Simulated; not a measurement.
Given:

Starting cell, hypothetical Ag (diamond):

```yaml
crystal:
  lattice:
    - [0.00000, 6.03827, 6.03827]
    - [3.01914, 0.00000, 3.01914]
    - [3.01914, 3.01914, 0.00000]
  atoms:
    - { symbol: Ag, position: [0.37500, 0.75000, 0.75000] }
    - { symbol: Ag, position: [0.87500, 0.75000, 0.75000] }
    - { symbol: Ag, position: [0.25000, 0.50000, 0.50000] }
    - { symbol: Ag, position: [0.75000, 0.50000, 0.50000] }
```

The atoms are displaced by Q × the pattern below (from a DFPT mode at L = (0.5, 0.0, 0.0), largest move 1; Q in Å), at fixed cell. It is one choice among 2 degenerate patterns. (q is in reciprocal vectors of the primitive cell; the cell shown is doubled to hold the pattern.)

```
atom       x       y       z
----  ------  ------  ------
Ag1   -0.285   0.520  -0.805
Ag2    0.285  -0.520   0.805
Ag3   -0.285   0.520  -0.805
Ag4    0.285  -0.520   0.805
```

Level of theory: PBEsol (plane waves to 420 eV, PAW, scalar-relativistic). k mesh 13×13×13 (Γ-centred), Fermi-Dirac smearing 0.05 eV. Energies are smeared free energies. With partly filled bands, energies and forces of such displacements shift with the k mesh and the smearing. Ag was placed on the diamond prototype; in this space group it isn't among the measured cells at hand, so it is a hypothetical phase, unless it forms under other conditions; the measured ambient cells at hand have space group No. 225. Ag was relaxed with its symmetry unable to fall. ΔE is measured from the undisplaced structure.

The scan covers Q from -0.660 to 0.660 Å in 13 points.

Task: Which space group does the distorted structure have?

Result: P-1 (No. 2), lowered from Fd-3m.

Task: What is the energy change at Q = 0.660 Å?

Result: -168 meV/cell.

Task: What harmonic wavenumber does the curvature at Q = 0 give?

Result: 38i cm⁻¹.

(A displaced cell: forces are minus the slopes of the energy, force constants its curvatures, and phonons follow from these.)
